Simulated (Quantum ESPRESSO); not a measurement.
Field gradients of NaS from a PBE PAW density (pw.x of a modified build of Quantum ESPRESSO, JTH datasets) with the all-electron reconstruction of Petrilli and co-workers, 30 Ha, k-mesh 6×6×3 through Γ:

```
CELL_PARAMETERS angstrom
      4.45155     0.00000     0.00000
     -2.22577     3.85516     0.00000
      0.00000     0.00000    10.17580
ATOMIC_POSITIONS crystal
  Na 0.00000 0.00000 0.00000
  Na 0.00000 0.00000 0.50000
  Na 0.33333 0.66667 0.25000
  Na 0.66667 0.33333 0.75000
  S  0.33333 0.66667 0.64419
  S  0.66667 0.33333 0.35581
  S  0.66667 0.33333 0.14419
  S  0.33333 0.66667 0.85581
```
The geometry is a computed Materials Project entry, not a measured one. It is NaS in P6₃/mmc; whether this form has been observed was not checked. Stability against distortions was not tested. Forces on the atoms reach 0.19 eV/Å at this level.

Vzz is the sum of three terms, each taken along its main axis: the smooth valence density, the ions (nucleus and frozen core) with the augmentation charges of all other spheres, and the all-electron minus smooth density in the atom's own sphere. The split hangs on the datasets.  Cores are frozen. Against all-electron runs on small test molecules, this scheme's |Vzz| missed by −3 % on S. Na had no test against all-electron runs.

```csv
site,smooth valence density,ions and other spheres,own sphere,Vzz (a.u.)
"Na1 (atoms 1, 2)",0.012,-0.010,?,?
"S (atoms 5, 6, 7, 8)",0.097,0.131,?,?
```

**Question.** Some entries are withheld; supply them.

**Answer.** 
- Na1 (atoms 1, 2), own sphere: 0.024
- Na1 (atoms 1, 2), Vzz (a.u.): 0.026
- S (atoms 5, 6, 7, 8), own sphere: 2.595
- S (atoms 5, 6, 7, 8), Vzz (a.u.): 2.823
